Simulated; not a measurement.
GePt and its competing phases

These are results of DFT PBE, scalar-relativistic, plane waves, PAW, not measurements. Settings: cutoff 420 eV, Γ-centred meshes spaced at most about 0.3 Å⁻¹, and about 0.25 Å⁻¹ or finer for metals (2π included), Gaussian smearing. No spin polarisation.

Formation energies are uncorrected and refer to the elements' standard structures at the same level.

Temperature and zero-point effects are left out. These runs have no spin–orbit coupling, which can matter for Pt.

The competitors are the elements and 6 reference phases of this chemical system (from databases or known types: Ge2Pt, Ge2Pt3, Ge3Pt2, GePt, GePt2, GePt3), relaxed at the same level; other known phases may be missing.

The candidate was reached from: PbSe type (Fm-3m).

```cif
data_structure
_symmetry_space_group_name_H-M 'P 1'
_symmetry_Int_Tables_number 1
_cell_length_a 3.6856
_cell_length_b 3.6856
_cell_length_c 3.6856
_cell_angle_alpha 60.000
_cell_angle_beta 60.000
_cell_angle_gamma 60.000
_cell_volume 35.40
loop_
_atom_site_label
_atom_site_type_symbol
_atom_site_fract_x
_atom_site_fract_y
_atom_site_fract_z
_atom_site_occupancy
Ge1 Ge 0.00000 0.00000 0.00000 1
Pt1 Pt 0.50000 0.50000 0.50000 1
```

**Question.** Is it stable, and against what?

**Answer.** Not the lowest form: another structure of the same formula lies lower. Its formation energy is -0.200 eV/atom. The lowest competing phase at this composition is this:

```csv
phase,space group,source,share of atoms,ΔE_f (eV/atom)
GePt,Pnma (No. 62),COD,1.0000,-0.467
```

The candidate lies 0.27 eV/atom above this phase. The candidate matches no cell in the subsets of the Crystallography Open Database and the Materials Project at hand. The margin is far too high for a likely synthesis. It has the rock salt type.
